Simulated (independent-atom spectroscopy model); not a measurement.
**Ion backscattering of GaSeCl**

Material: GaSeCl, density 3.823 g/cm³ (from a DFT-relaxed cell). Simulated ion backscattering from a thin film (Rutherford cross sections with L'Ecuyer screening, mean atomic weights, no energy loss or resonances); ideal resolution, and atoms about as light as the ion give no peak.

Conditions: 1.5 MeV ⁴He ions, scattering angle 170°.

```csv
energy (keV),assignment,relative intensity,kinematic factor,cross section (b/sr)
956,Cl,24.6,0.6375,0.657
1194,Ga,83.1,0.7960,2.22
1226,Se,100.0,0.8176,2.67
```

Task: How do the shares of the listed intensity compare with the atomic fractions?

Result: Se: 48.1 % of the intensity, 33.3 % of the atoms; Ga: 40.0 % of the intensity, 33.3 % of the atoms; Cl: 11.8 % of the intensity, 33.3 % of the atoms. The Rutherford cross section grows roughly as Z².
